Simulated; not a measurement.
MgS:
```cif
data_Mg2S2
_chemical_formula_sum 'Mg2 S2'
_space_group_name_H-M_alt 'P63mc'
_space_group_IT_number 186
_space_group_name_Hall 'P 6c -2c'
_cell_length_a 4.03100
_cell_length_b 4.03100
_cell_length_c 6.44903
_cell_angle_alpha 90.000
_cell_angle_beta 90.000
_cell_angle_gamma 120.000
loop_
_atom_site_label
_atom_site_type_symbol
_atom_site_symmetry_multiplicity
_atom_site_Wyckoff_symbol
_atom_site_fract_x
_atom_site_fract_y
_atom_site_fract_z
_atom_site_occupancy
Mg1 Mg 2 b 0.66667 0.33333 0.00315 1
S1 S 2 b 0.33333 0.66667 0.12205 1
```

Relaxed at zero pressure with the unnamed program at the HSE06 level (PAW).

The volume is lowered by 6 % and shape and atoms relax at that volume. What pressure results, and how do the axes share the change?

4.1 GPa; a -1.8 %, b -1.8 %, c -2.5 %; the energy rises by 17 meV/atom.

The gap sampled on the k-mesh is 4.53 eV before. And after?

4.83 eV.

Give the new structure.


Space group P6₃mc (No. 186); a = 3.958 Å, b = 3.958 Å, c = 6.288 Å, α = 90.00°, β = 90.00°, γ = 120.00°

| atom | site | symmetry | x | y | z |
|---|---|---|---|---|---|
| Mg | 2b | 3m. | 0.6667 | 0.3333 | 0.0041 |
| S | 2b | 3m. | 0.3333 | 0.6667 | 0.1211 |

The phase is kept; no other phase was compared at this pressure.

Space group P6_3mc (wurtzite). A made-up cell: these elements were put on the sites of a structure type; the Crystallography Open Database copy checked does not list it. COD files the formula under space group No. 225, so this cell is another polymorph or a model. Its standing as an ambient phase is unchecked. The HSE06 relaxation kept the symmetry of its start; whether a distortion lowers the energy is not shown.

Potentials: the later of the program's two PAW sets.
